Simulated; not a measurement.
An input:

Input:
```yaml
crystal:
  lattice:
    - [2.6470543381, -4.4605049033, 0.0]
    - [2.6470543381, 4.4605049033, 0.0]
    - [0.0, 0.0, 5.1720209352]
  atoms:
    - { symbol: In, position: [0.8435808487, 0.1564191513, 0.9187536546] }
    - { symbol: In, position: [0.3435808487, 0.6564191513, 0.5812463454] }
    - { symbol: In, position: [0.1564191513, 0.8435808487, 0.0812463454] }
    - { symbol: In, position: [0.6564191513, 0.3435808487, 0.4187536546] }
kpoints:
  mp_grid: { grid: [9, 9, 8] }
basis: { xc_grid: 2 }
hamiltonian:
  xc: pbe
  pseudopotentials: { paw: { folder: ./paw }, kind: paw }
scf:
  occupations: { method: gaussian, width: 0.1 }
relax:
  f_tol: 0.01
  max_steps: 60
  cell: { stress_tol: 0.008 }
output: { eigenvalues: true }
```

Task: How many symmetry operations and irreducible k-points will the run report?

Result: 8 operations, 125 of 648 k-points.

Task: With a cutoff of 420 eV, how many plane waves at Γ?

Result: 2411.

It took about 70 core-seconds (a rough figure) on shared server cores.

Space group Cmce. The start of the workflow was typed in or built on a structure type; neither database checked (COD, Materials Project) lists it. It is not the phase usual at ambient conditions (space group No. 139). The PBE relaxation kept the symmetry of its start; whether a distortion lowers the energy is not shown.

Potentials: the earlier of the program's two PAW sets.

The program is a plane-wave DFT code.
